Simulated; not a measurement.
Input, command and steps of a relaxation.

```yaml
crystal:
  lattice:
    - [5.1873483412, 0.0, 0.0]
    - [-2.5936741706, 4.4923754417, 0.0]
    - [0.0, 0.0, 8.316243977]
  atoms:
    - { symbol: Sr, position: [0.0, 0.0, 0.25] }
    - { symbol: Sr, position: [0.0, 0.0, 0.75] }
    - { symbol: Tl, position: [0.3333333333, 0.6666666667, 0.4517369354] }
    - { symbol: Tl, position: [0.6666666667, 0.3333333333, 0.9517369354] }
    - { symbol: Tl, position: [0.3333333333, 0.6666666667, 0.0482630646] }
    - { symbol: Tl, position: [0.6666666667, 0.3333333333, 0.5482630646] }
basis:
  ecutwfc: 420
kpoints:
  mp_grid: { grid: [12, 12, 6] }
hamiltonian:
  xc: pbesol
scf:
  occupations: { method: gaussian, width: 0.1 }
output:
  forces: true
  stress: true
  eigenvalues: true
relax:
  adjacent_minimum: "off"
  f_tol: 0.01
  max_steps: 30
  cell: { stress_tol: 0.1, fix: [volume] }
```

```bash
dft run input.yaml --threads 1 --pin off --max-ram 2560MiB --backend cpu --events-out ev --progress --plain --runs-dir out
```

These are results of DFT PBEsol, scalar-relativistic, plane waves, PAW, not measurements.

The volume is held at 1.06 times that of the relaxed cell.

Of 3 frames 2 are shown, positions in Å and forces in eV/Å; the SCF threshold varies from step to step. Steps run on the plane waves of an earlier cell, with a Pulay correction in the pressure. The basis is chosen afresh for the last frame, the zero of the energies, and at times for earlier ones too; energy and pressure can step there, also at an unchanged geometry. Where two frames share a geometry here, they differ by under 2 meV/atom and 0.3 GPa.

```xyz
6
Lattice="5.1873 0.0000 0.0000 -2.5937 4.4924 0.0000 0.0000 0.0000 8.3162" Properties=species:S:1:pos:R:3:forces:R:3 pbc="T T T" step=1 free_energy_over_end_meV_per_atom=0.15 pressure_GPa=-1.71
Sr    0.0000    0.0000    2.0791    0.0000    0.0000    0.0000
Sr    0.0000    0.0000    6.2372    0.0000    0.0000    0.0000
Tl    0.0000    2.9949    3.7568    0.0000    0.0000   -0.0041
Tl    2.5937    1.4975    7.9149    0.0000    0.0000   -0.0041
Tl    0.0000    2.9949    0.4014    0.0000    0.0000    0.0041
Tl    2.5937    1.4975    4.5595    0.0000    0.0000    0.0041
6
Lattice="5.1769 0.0000 0.0000 -2.5885 4.4834 0.0000 0.0000 0.0000 8.3497" Properties=species:S:1:pos:R:3:forces:R:3 pbc="T T T" step=3 free_energy_over_end_meV_per_atom=0.00 pressure_GPa=-1.68
Sr    0.0000    0.0000    2.0874    0.0000    0.0000    0.0000
Sr    0.0000    0.0000    6.2623    0.0000    0.0000    0.0000
Tl    0.0000    2.9889    3.7682    0.0000    0.0000    0.0050
Tl    2.5885    1.4945    7.9431    0.0000    0.0000    0.0050
Tl    0.0000    2.9889    0.4066    0.0000    0.0000   -0.0050
Tl    2.5885    1.4945    4.5815    0.0000    0.0000   -0.0050
```

Time: 100 s on 1 thread of AMD EPYC 7R43 64-Core Processor (Zen 3), on a shared host, peak memory 0.77 GiB.

Spin–orbit coupling is left out, which can shift energies with elements as heavy as these.